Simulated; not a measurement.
## Calculated with an electronic-structure code: NaCu₂O₃, relaxation

Launch command:

```bash
dft run input.yaml --threads 2 --pin off --max-ram 4096MiB --backend cpu --events-out ev --progress --plain --runs-dir out
```

Input:

```yaml
crystal:
  lattice:
    - [2.84042663, 4.91976189, 0.0]
    - [-2.84042663, 4.91976189, 0.0]
    - [-2.84042663, 1.6399176, 5.85484391]
  atoms:
    - { symbol: Cu, position: [0.0, 0.5, 0.0] }
    - { symbol: Cu, position: [0.5, 0.0, 0.0] }
    - { symbol: Cu, position: [0.5, 0.5, 0.0] }
    - { symbol: Cu, position: [0.0, 0.0, 0.0] }
    - { symbol: Na, position: [0.1686, 0.6628, 0.5058] }
    - { symbol: Na, position: [0.8314, 0.3372, 0.4942] }
    - { symbol: O, position: [0.1224, 0.7552, 0.8497] }
    - { symbol: O, position: [0.1224, 0.2727, 0.8497] }
    - { symbol: O, position: [0.6049, 0.2727, 0.8497] }
    - { symbol: O, position: [0.8776, 0.2448, 0.1503] }
    - { symbol: O, position: [0.3951, 0.7273, 0.1503] }
    - { symbol: O, position: [0.8776, 0.7273, 0.1503] }
  symmetry: { detect: false, time_reversal: true }
kpoints:
  mp_grid: { grid: [4, 4, 4], shift: [0, 0, 0] }
magnetization:
  spin_polarized: true
scf:
  occupations: { method: cold, width: 0.014 }
  lower_state_search: "off"
hamiltonian:
  pseudopotentials: { kind: paw }
  xc: pbe
basis:
  ecutwfc: 420
  fft_grid_basis: typed
relax:
  max_steps: 40
  cell: { p_target: 0.0 }
output:
  forces: true
  stress: true
  eigenvalues: true
  bader: true
  populations: true
  elf: true
  write_potential: true
  volumetric_format: npy
  dos:
    e_range: [-12, 8]
    de: 0.05
    projected: { site_lists: { Cu: [Cu], Na: [Na], O: [O] } }
checkpoint:
  read: saved_state
```

Origin of the cell: a known structure type with other elements, at an estimated volume, so it need not be a known compound.

The saved state is a converged single point of the same cell, with its larger moments on Cu4 up.

The program first moved the atoms by about 0.01 Å at random, to leave a saddle point that the symmetry would hold.

Output (shortened):

```
SCF iter   1: F=—  HF=-32871.142207 eV  Δρ=8.06e-3  dr2=1.82e-2  dr2_m=3.01e-2  M=1.125 μB ∫|m|=1.781 μB
SCF iter   2: F=—  HF=-32871.356821 eV  S|Δr|=    0.00e0  Δρ=5.74e-3  dr2=1.12e-2  dr2_m=1.47e-2  M=1.125 μB ∫|m|=1.771 μB  defer=2
SCF iter   3: F=—  HF=-32871.596774 eV  S|Δr|=    0.00e0  Δρ=7.15e-3  dr2=1.64e-1  dr2_m=4.84e-3  M=1.125 μB ∫|m|=1.791 μB  defer=12  recentre
SCF iter   4: F=—  HF=-32871.592666 eV  S|Δr|=    0.00e0  Δρ=2.18e-3  dr2=4.49e-3  dr2_m=1.75e-3  M=1.125 μB ∫|m|=1.779 μB  defer=12
SCF iter   5: F=—  HF=-32871.649342 eV  S|Δr|=    0.00e0  Δρ=3.47e-4  dr2=7.77e-4  dr2_m=2.80e-5  M=1.125 μB ∫|m|=1.770 μB  defer=155
SCF iter   6: F=—  HF=-32871.649876 eV  S|Δr|=    0.00e0  Δρ=2.32e-4  dr2=2.70e-4  dr2_m=1.91e-5  M=1.125 μB ∫|m|=1.772 μB  defer=164
[… 12 lines left out …]
SCF iter  19: F=—  HF=-32871.650440 eV  S|Δr|=    0.00e0  Δρ=3.17e-5  dr2=3.39e-6  dr2_m=8.34e-8  M=1.125 μB ∫|m|=1.772 μB  defer=187
SCF iter  20: F=—  HF=-32871.650440 eV  S|Δr|=    0.00e0  Δρ=8.35e-6  dr2=2.61e-7  dr2_m=4.67e-9  M=1.125 μB ∫|m|=1.772 μB  defer=187
SCF iter  21: F=—  HF=-32871.650440 eV  S|Δr|=    0.00e0  Δρ=1.92e-5  dr2=1.28e-6  dr2_m=2.29e-8  M=1.125 μB ∫|m|=1.772 μB  defer=187  recentre
SCF iter  22: F=-32871.650440 eV  HF=-32871.650440 eV  S|Δr|=    0.00e0  Δρ=4.42e-6  dr2=5.89e-8  dr2_m=3.64e-9  M=1.125 μB ∫|m|=1.772 μB
SCF iter  23: F=—  HF=-32871.650440 eV  S|Δr|=    0.00e0  Δρ=8.05e-6  dr2=2.67e-7  dr2_m=5.16e-9  M=1.125 μB ∫|m|=1.773 μB  recentre
SCF iter  24: F=-32871.650440 eV  HF=-32871.650440 eV  S|Δr|=    0.00e0  Δρ=2.87e-6  dr2=1.15e-8  dr2_m=3.53e-9  M=1.125 μB ∫|m|=1.772 μB
relax step   1: F+E_penalty+E_count = -32871.631057 eV  Δ(F+E_penalty+E_count) = +0.000e0 eV  max|allowed force component| = 2.345e0 eV/Å  Δτ_max = 0.0000 Å  P = +12.960 GPa  Ω = 163.634 Å³ […]
relax step   2: F+E_penalty+E_count = -32872.599800 eV  Δ(F+E_penalty+E_count) = -9.687e-1 eV  max|allowed force component| = 1.312e0 eV/Å  Δτ_max = 0.0675 Å  P = +7.734 GPa  Ω = 161.317 Å³ […]
relax step   3: F+E_penalty+E_count = -32872.957720 eV  Δ(F+E_penalty+E_count) = -3.579e-1 eV  max|allowed force component| = 2.832e-1 eV/Å  Δτ_max = 0.0948 Å  P = -2.082 GPa  Ω = 169.212 Å³ […]
relax step   4: F+E_penalty+E_count = -32873.007869 eV  Δ(F+E_penalty+E_count) = -5.015e-2 eV  max|allowed force component| = 1.012e-1 eV/Å  Δτ_max = 0.0280 Å  P = +0.046 GPa  Ω = 165.199 Å³ […]
relax step   5: F+E_penalty+E_count = -32873.014996 eV  Δ(F+E_penalty+E_count) = -7.127e-3 eV  max|allowed force component| = 7.887e-2 eV/Å  Δτ_max = 0.0105 Å  P = -0.003 GPa  Ω = 165.358 Å³ […]
relax step   6: F+E_penalty+E_count = -32873.017389 eV  Δ(F+E_penalty+E_count) = -2.393e-3 eV  max|allowed force component| = 6.081e-2 eV/Å  Δτ_max = 0.0127 Å  P = -0.002 GPa  Ω = 165.391 Å³ […]
relax step   7: F+E_penalty+E_count = -32873.015488 eV  Δ(F+E_penalty+E_count) = +1.902e-3 eV  max|allowed force component| = 1.035e-1 eV/Å  Δτ_max = 0.0400 Å  P = +0.162 GPa  Ω = 165.353 Å³ […]
relax step   8: F+E_penalty+E_count = -32873.018826 eV  Δ(F+E_penalty+E_count) = -1.436e-3 eV  max|allowed force component| = 1.258e-2 eV/Å  Δτ_max = 0.0195 Å  P = -0.016 GPa  Ω = 165.552 Å³ […]
relax step   9: F+E_penalty+E_count = -32873.019031 eV  Δ(F+E_penalty+E_count) = -2.057e-4 eV  max|allowed force component| = 1.357e-2 eV/Å  Δτ_max = 0.0078 Å  P = +0.011 GPa  Ω = 165.634 Å³ […]
relax step  10: F+E_penalty+E_count = -32873.017685 eV  Δ(F+E_penalty+E_count) = +1.346e-3 eV  max|allowed force component| = 3.810e-2 eV/Å  Δτ_max = 0.0176 Å  P = -0.007 GPa  Ω = 165.917 Å³ […]
relax step  11: F+E_penalty+E_count = -32873.018941 eV  Δ(F+E_penalty+E_count) = +8.990e-5 eV  max|allowed force component| = 1.106e-2 eV/Å  Δτ_max = 0.0074 Å  P = +0.011 GPa  Ω = 165.740 Å³ […]
relax step  12: F+E_penalty+E_count = -32873.019023 eV  Δ(F+E_penalty+E_count) = -8.157e-5 eV  max|allowed force component| = 4.667e-3 eV/Å  Δτ_max = 0.0033 Å  P = -0.005 GPa  Ω = 165.738 Å³ […]
relax step  13: F+E_penalty+E_count = -32873.049557 eV  Δ(F+E_penalty+E_count) = -3.053e-2 eV  max|allowed force component| = 4.459e-3 eV/Å  Δτ_max = 0.0000 Å  P = +0.292 GPa  Ω = 165.738 Å³  stress off target by 6.15e-1 GPa […]
relax step  14: F+E_penalty+E_count = -32873.044000 eV  Δ(F+E_penalty+E_count) = +5.557e-3 eV  max|allowed force component| = 1.038e-1 eV/Å  Δτ_max = 0.0102 Å  P = -0.784 GPa  Ω = 167.487 Å³ […]
relax step  15: F+E_penalty+E_count = -32873.051109 eV  Δ(F+E_penalty+E_count) = -1.552e-3 eV  max|allowed force component| = 1.666e-2 eV/Å  Δτ_max = 0.0091 Å  P = +0.108 GPa  Ω = 166.271 Å³ […]
relax step  16: F+E_penalty+E_count = -32873.049595 eV  Δ(F+E_penalty+E_count) = +1.514e-3 eV  max|allowed force component| = 4.449e-2 eV/Å  Δτ_max = 0.0182 Å  P = -0.077 GPa  Ω = 166.920 Å³ […]
relax step  17: F+E_penalty+E_count = -32873.050923 eV  Δ(F+E_penalty+E_count) = -1.327e-3 eV  max|allowed force component| = 1.919e-2 eV/Å  Δτ_max = 0.0066 Å  P = -0.038 GPa  Ω = 166.716 Å³ […]
relax step  18: F+E_penalty+E_count = -32873.051263 eV  Δ(F+E_penalty+E_count) = -3.406e-4 eV  max|allowed force component| = 1.242e-2 eV/Å  Δτ_max = 0.0028 Å  P = +0.002 GPa  Ω = 166.617 Å³ […]
relax step  19: F+E_penalty+E_count = -32873.051228 eV  Δ(F+E_penalty+E_count) = +3.487e-5 eV  max|allowed force component| = 6.561e-3 eV/Å  Δτ_max = 0.0017 Å  P = -0.002 GPa  Ω = 166.639 Å³ […]
relax step  20: F+E_penalty+E_count = -32873.054309 eV  Δ(F+E_penalty+E_count) = -3.080e-3 eV  max|allowed force component| = 6.556e-3 eV/Å  Δτ_max = 0.0000 Å  P = +0.003 GPa  Ω = 166.639 Å³  stress off target by 7.99e-2 GPa […]
relax step  21: F+E_penalty+E_count = -32873.054368 eV  Δ(F+E_penalty+E_count) = -5.892e-5 eV  max|allowed force component| = 6.181e-3 eV/Å  Δτ_max = 0.0041 Å  P = +0.019 GPa  Ω = 166.677 Å³ […]
relax step  22: F+E_penalty+E_count = -32873.054464 eV  Δ(F+E_penalty+E_count) = -9.632e-5 eV  max|allowed force component| = 6.108e-3 eV/Å  Δτ_max = 0.0000 Å  P = +0.018 GPa  Ω = 166.677 Å³  stress off target by 4.76e-2 GPa […]
SCF 23 converged in 9 iterations: F = -32873.054464 eV  dr2 = 8.37e-11
basis re-selected at this cell: Δ(F+E_penalty+E_count) = -9.632e-5 eV, ΔP = -0.000 GPa vs the last step (what re-selecting the basis moved, of the pressure what is left beyond the Pulay corre […]
SCF converged after 9 iterations
Stability not checked: this state was not tested for a lower state beside it, because cold or Methfessel-Paxton smearing, or corrected tetrahedra, fill the levels in a way that the test cannot read (fill_not_monotonic; […]
Magnetization: 1.3582 μB (65.6791 up, 64.3209 down)
Absolute magnetization: 1.8500 μB (∫|ρ↑−ρ↓|, with the PAW one-centre terms)
Spin contamination: 0.1869 ħ² per cell (⟨S²⟩ above its minimum at these occupations)
Per-site moments (μB) at R_I (Å): [(-0.072553, 0.778274), (-0.072267, 0.778260), (0.181484, 0.789907), (0.670875, 0.827045), (0.001354, 0.968238), (0.001353, 0.968162), (0.127975, 0.786775), […]
Free energy (F): -32873.054464 eV
Harris-Foulkes:  -32873.054464 eV  (|F-HF|=1.89e-10)
Internal energy: -32873.054478 eV  (E = F + TS)
E sigma→0 (E₀):  -32873.054469 eV
Entropy (-TS):   0.000014 eV (0.001 meV/atom)
Fermi energy:    6.483650 eV
--- Per-component energies (eV) ---
  E_band       = -2694.336667
  E_kinetic    = 2470.160303
  E_local      = -30754.293658  (includes V_loc(G=0)·N_el)
  E_nonlocal   = 2055.581231
  E_hartree    = 13349.624352
  E_xc         = -875.085408
  E_vxc        = -1122.060767  (∫ρ·V_xc dr)
  E_paw        = -8095.031026  (= ΣΔE_a)
  E_vpaw       = -2042.986804  (= ΣTr[D̂ρ^β])
  E_aug_tail   = 0.015719  (compensation charges beyond the density's cutoff)
  E_ewald      = -11024.025991
  E_smearing   = 0.000014  (= −TS)
  Σ components = -32873.054464   (vs F -32873.054464, Δ=0.00e0)
--- Forces (eV/Å), atoms counted from 1 ---
  atom   1  Cu    -0.001630     0.005712    -0.001373
  atom   2  Cu    -0.000732     0.003414    -0.002362
  atom   3  Cu    -0.002492    -0.001393    -0.000989
  atom   4  Cu     0.001901    -0.002449    -0.000662
  atom   5  Na     0.000339    -0.000288     0.000555
  atom   6  Na    -0.000169     0.000126     0.000087
  atom   7  O     -0.001057    -0.002518    -0.000360
  atom   8  O      0.001108     0.000374    -0.006108
  atom   9  O      0.001446    -0.003869    -0.002157
  atom  10  O      0.000745     0.000315     0.004919
  atom  11  O     -0.000990    -0.000550     0.003718
  atom  12  O      0.001531     0.001127     0.004733
  max |Σ_I F_I| component: 7.83e-7 eV/Å
--- Stress (GPa, compression-positive) ---
        0.013697       0.000384       0.001490
        0.000384       0.019806      -0.026654
        0.001490      -0.026654       0.021954
  P = ⅓ Tr σ = 0.0185 GPa (0.185 kbar)
--- Relaxed structure (19 steps of the walk, 16 accepted, 3 SCFs on fresh bases) ---
  F+E_penalty+E_count = -32873.054464 eV   max|allowed force component| = 6.108e-3 eV/Å   (the final SCF, on the basis selected at the relaxed cell)
  cell:  # Å, volume = 166.6769 Å³
    - [2.925709, 5.218108, -0.075390]
    - [-2.925978, 5.218263, -0.074529]
    - [-2.926776, 1.650263, 5.435244]
  atoms:
    - { symbol: Cu, position: [0.000225, 0.500176, 0.000235] }
    - { symbol: Cu, position: [0.500231, 0.000187, 0.000242] }
    - { symbol: Cu, position: [0.500261, 0.500203, 0.000227] }
    - { symbol: Cu, position: [0.000238, 0.000223, 0.000231] }
    - { symbol: Na, position: [0.166273, 0.660250, 0.506401] }
    - { symbol: Na, position: [0.834179, 0.340170, 0.494053] }
    - { symbol: O, position: [0.112764, 0.758863, 0.833553] }
    - { symbol: O, position: [0.122525, 0.302245, 0.820597] }
    - { symbol: O, position: [0.592163, 0.279477, 0.833603] }
    - { symbol: O, position: [0.887716, 0.241566, 0.166876] }
    - { symbol: O, position: [0.408330, 0.720962, 0.166846] }
    - { symbol: O, position: [0.877911, 0.698154, 0.179874] }
--- Löwdin populations: 12 sites ---
  site symbol       q [e]    m [muB]
     0     Cu     17.8853    -0.0674
     1     Cu     17.8853    -0.0671
     2     Cu     17.9188     0.1530
     3     Cu     17.8033     0.5963
     4     Na      8.2614    -0.0020
     5     Na      8.2614    -0.0020
     6      O      6.8877     0.1612
     7      O      6.9025     0.0518
     8      O      6.8877     0.1614
     9      O      6.8877     0.1612
    10      O      6.8877     0.1613
    11      O      6.9024     0.0517
  spilling = 0.004837 (of n_electrons = 130.000000)
--- Bader charges: 12 sites ---
  site symbol  charge [e]  shift [e]    m [muB]
     0     Cu      1.0646     0.0085    -0.0735
     1     Cu      1.0646     0.0085    -0.0732
     2     Cu      1.0353     0.0078     0.1726
     3     Cu      1.1564     0.0050     0.6613
     4     Na      0.8710     0.0004     0.0016
     5     Na      0.8710     0.0004     0.0016
     6      O     -1.0077     0.0050     0.1424
     7      O     -1.0162     0.0045     0.0491
     8      O     -1.0076     0.0050     0.1425
     9      O     -1.0077     0.0050     0.1423
    10      O     -1.0076     0.0051     0.1424
    11      O     -1.0161     0.0044     0.0491
  estimated error of the sums over rays = 3.4e-4 e
```

The starting structure.

Space group R-3m (No. 166); the run's cell has a = 5.681 Å, b = 5.681 Å, c = 6.711 Å, α = 64.96°, β = 90.00°, γ = 60.00°. Shortest distances: Cu–O 1.84 Å, O–O 2.45 Å, Na–O 2.56 Å, Cu–Cu 2.84 Å, Cu–Na 2.96 Å, Na–Na 3.28 Å.

The relaxed structure.

Space group C2/m (No. 12); the run's cell has a = 5.983 Å, b = 5.983 Å, c = 6.390 Å, α = 63.98°, β = 90.54°, γ = 58.55°. Shortest distances: Cu–O 1.89 Å, Na–O 2.35 Å, O–O 2.61 Å, Cu–Na 2.76 Å, Cu–Cu 2.93 Å, Na–Na 3.42 Å.

```
Free energy lowered by                                  : 118.6 meV/atom
Volume change                                           : 1.86 %
Final pressure                                          : 0.02 GPa
Relaxation steps listed                                 : 22
Gap on the mesh                                         : none (metal)
Site moments at the end (small spheres, which read low) : Cu4 +0.7 μB
Total moment                                            : 1.36 μB
```

Caveats: the k mesh is coarse if the cell is a metal; the magnetic state was chosen at the start cell and may not be the lowest after relaxing; the program displaced the start to leave a saddle point; the program can leave such a cell on a higher state.

It ran for 24 min on 2 threads of Intel(R) Xeon(R) 6975P-C (Granite Rapids), with other jobs on the host, peak memory 2.5 GiB, from a saved density.
